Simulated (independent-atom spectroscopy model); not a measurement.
Microprobe k-ratios of FeGe

Material: FeGe, density 8.275 g/cm³ (from a cell in the Crystallography Open Database). Simulated microprobe data: single-scattering Monte Carlo (8000 tracks, Dirac elastic cross sections, Joy-Luo stopping), k-ratios against notional pure-element standards, absorption on the way out, no fluorescence or Coster-Kronig feeding. H to Be give no line.

Input settings:

```yaml
task: "epma"
elements: ["Fe", "Ge"]
counts: [1, 1]
density: 8.275   # g/cm^3
beam_energy: 20.0   # keV
take_off_angle: 40   # deg
```

Beam 20 keV at normal incidence, take-off angle 40°.

```
 line  mass share (%)  k-ratio  k / mass fraction  escaping fraction  mean depth (nm)
Fe Kα            43.5    0.443               1.02               0.96              280
Ge Lα            56.5    0.295               0.52               0.32              360
```

Run: 0.85 s of CPU time on 1 thread of Intel(R) Xeon(R) Processor @ 2.60GHz (shared host), peak memory 0.87 GiB. The time includes the standards where they had not yet been cached.
